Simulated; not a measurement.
# Profile along the C–Nb line in NbC (rock salt)

NbC (rock salt), conventional cell a = 4.4819 Å, b = 4.4819 Å, c = 4.4819 Å, α = 90.00°, β = 90.00°, γ = 90.00°. The calculation uses the primitive cell of 2 atoms, to which meshes and values per cell refer.

Fields along a shortest C–Nb line of a {110} plane (2.24 Å), from C to Nb, interpolated on the slice's grid (step about 0.1 Å). Calculation: r2SCAN (plane waves to 500 eV, PAW, scalar-relativistic). k mesh 18×18×18. Inside the PAW spheres the values are not all-electron values, and peaks at nuclei hang on which shells count as valence. NbC is run without spin polarisation. NbC was relaxed with its symmetry unable to fall.

```csv
distance from C (Å),valence electron density (e/Å³),electron localisation function
0.00,1.61,x
0.22,1.70,x
0.45,1.52,0.61
0.67,1.02,0.77
0.90,0.64,0.59
1.12,0.56,0.23
1.34,1.04,0.39
1.57,2.72,0.74
1.79,4.81,0.73
2.02,4.89,x
2.24,4.09,x
```

x: too close to a nucleus for the ELF to mean much.

Density on the C–Nb line (2.24 Å) at its density minimum, 1.1 Å from C: 0.54 e/Å³. ELF at that point: 0.3.
